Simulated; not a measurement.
Relaxed SiO2 (space group Fd-3m):

```yaml
crystal:
  lattice:
    - [0.00000, 3.70063, 3.70063]
    - [3.70063, 0.00000, 3.70063]
    - [3.70063, 3.70063, 0.00000]
  atoms:
    - { symbol: Si, position: [0.75000, 0.75000, 0.75000] }
    - { symbol: Si, position: [0.50000, 0.50000, 0.50000] }
    - { symbol: O, position: [0.62500, 0.62500, 0.12500] }
    - { symbol: O, position: [0.62500, 0.12500, 0.62500] }
    - { symbol: O, position: [0.62500, 0.62500, 0.62500] }
    - { symbol: O, position: [0.12500, 0.62500, 0.62500] }
```

In this cell atom 5 (O, nearest neighbour Si at 1.602 Å; its periodic images, 5.2 Å or more away, move with it) is moved by s along Cartesian x, unit vector (1.000, 0.000, 0.000); all other atoms and the cell stay fixed.

All values below come from r2SCAN (plane waves to 500 eV, PAW, scalar-relativistic). k mesh 6×6×6 (Γ-centred), Fermi-Dirac smearing 0.05 eV. Energies are smeared free energies. F∥ is the force on the atom along that direction. F⊥ is the part of the force across the line. SiO2 was relaxed with its symmetry unable to fall. This is a high-temperature form of SiO2. ΔE is measured from the undisplaced structure.

```json
[
 {"s (Å)": "-0.320", "|F⊥| (eV/Å)": "10.188", "ΔE (meV/cell)": "1251", "F∥ (eV/Å)": "7.564"},
 {"s (Å)": "-0.256", "|F⊥| (eV/Å)": "7.920", "ΔE (meV/cell)": "___", "F∥ (eV/Å)": "6.205"},
 {"s (Å)": "-0.192", "|F⊥| (eV/Å)": "5.790", "ΔE (meV/cell)": "___", "F∥ (eV/Å)": "4.735"},
 {"s (Å)": "-0.128", "|F⊥| (eV/Å)": "3.782", "ΔE (meV/cell)": "205", "F∥ (eV/Å)": "3.192"},
 {"s (Å)": "-0.064", "|F⊥| (eV/Å)": "1.867", "ΔE (meV/cell)": "___", "F∥ (eV/Å)": "1.606"},
 {"s (Å)": "0.000", "|F⊥| (eV/Å)": "0.000", "ΔE (meV/cell)": "0", "F∥ (eV/Å)": "0.000"},
 {"s (Å)": "0.064", "|F⊥| (eV/Å)": "1.867", "ΔE (meV/cell)": "___", "F∥ (eV/Å)": "-1.606"},
 {"s (Å)": "0.128", "|F⊥| (eV/Å)": "3.782", "ΔE (meV/cell)": "205", "F∥ (eV/Å)": "-3.192"},
 {"s (Å)": "0.192", "|F⊥| (eV/Å)": "5.790", "ΔE (meV/cell)": "___", "F∥ (eV/Å)": "-4.735"},
 {"s (Å)": "0.256", "|F⊥| (eV/Å)": "7.920", "ΔE (meV/cell)": "___", "F∥ (eV/Å)": "-6.205"},
 {"s (Å)": "0.320", "|F⊥| (eV/Å)": "10.188", "ΔE (meV/cell)": "1251", "F∥ (eV/Å)": "-7.564"}
]
```

Q: Some entries are withheld; supply them.

A: 
- -0.256, ΔE (meV/cell): 810
- -0.192, ΔE (meV/cell): 459
- -0.064, ΔE (meV/cell): 51
- 0.064, ΔE (meV/cell): 51
- 0.192, ΔE (meV/cell): 459
- 0.256, ΔE (meV/cell): 810

(A displaced cell: forces are minus the slopes of the energy, force constants its curvatures, and phonons follow from these.)
